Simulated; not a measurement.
## Is this GaB2Sb3 stable against decomposition?

Level of theory: DFT PBE, scalar-relativistic, plane waves, PAW. All cells share a 420 eV cutoff and Γ-centred k meshes spaced at most about 0.3 Å⁻¹ (about 0.25 or finer for metals, 2π included). No spin polarisation.

Formation energies are uncorrected and refer to the elements' standard structures at the same level.

These are static total energies at zero pressure. Spin–orbit coupling, which can matter for Sb, is left out.

The competitors are the elements and 3 reference phases of this chemical system (from databases or known types: Ga3Sb, GaSb, GaSb3), relaxed at the same level; other known phases may be missing.

The candidate was reached from: Ga and B ordered on wurtzite sites.

```
Ga B Sb
1.0
     3.90246    0.00000    0.00000
    -1.95123    3.37963    0.00000
     0.00000    0.00000   19.77782
Ga B Sb
2 4 6
Direct
  0.66667 0.33333 0.50321
  0.33333 0.66667 0.00321
  0.66667 0.33333 0.17380
  0.66667 0.33333 0.82678
  0.33333 0.66667 0.32678
  0.33333 0.66667 0.67380
  0.66667 0.33333 0.29058
  0.66667 0.33333 0.63750
  0.66667 0.33333 0.94304
  0.33333 0.66667 0.13750
  0.33333 0.66667 0.44304
  0.33333 0.66667 0.79058
```

Question: Into what would it decompose?

Answer: Its formation energy is 0.353 eV/atom. The lowest competing mixture at this composition is this:

```csv
phase,space group,source,share of atoms,ΔE_f (eV/atom)
B,-,element,0.3333,0.000
Sb,-,element,0.3333,-0.0015
GaSb,F-43m (No. 216),Materials Project,0.3333,-0.166
```

The lowest database cell of Sb (-0.0015) lies slightly below the reference, hence the non-zero entry.

The mixture lies at -0.056 eV/atom, and the candidate lies 0.41 eV/atom above it. The candidate matches no cell in the subsets of the Crystallography Open Database and the Materials Project at hand. A phase this far over the hull is unlikely to be made.
